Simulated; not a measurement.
LiF (zinc blende, F-43m) at seven volumes, plane-wave PAW PBE, scaled uniformly. One row is withheld.

```
V (Å³/atom)  P (GPa)  gap on the k-mesh (eV)
-----------  -------  ----------------------
9.452           5.93                    8.18
9.764           3.64                    7.99
10.076          1.68                    7.82
10.387          0.00                    7.66
10.699             ?                       ?
11.011         -2.67                    7.36
11.322         -3.73                    7.22
```

Task: Fit the shown pressures and predict the withheld one.

Result: P = (3/2)B₀(x^(7/2) − x^(5/2))[1 + (3/4)(B′ − 4)(x − 1)] with x = (V₀/V)^(2/3). Least squares on the six rows gives V₀ = 10.388 Å³/atom, B₀ = 51.7 GPa, B′ = 4.12. At V = 10.699, x = 0.9805 and P = -1.44 GPa. The run itself gave -1.44 GPa.

Task: Do the same for the gap.

Result: A parabola in y = ln(V/V₀) gives E_g = 7.66 + (-5.3)y + (2)y² eV; at y = 0.0295 that is 7.50 eV. The run gave 7.50 eV.

The start of the workflow was typed in or built on a structure type; neither database checked (COD, Materials Project) lists it. It is not the phase usual at ambient conditions (space group No. 225). Symmetry was held in the PBE relaxation; its stability against distortions is not shown here.

Potentials: the earlier of the program's two PAW sets.
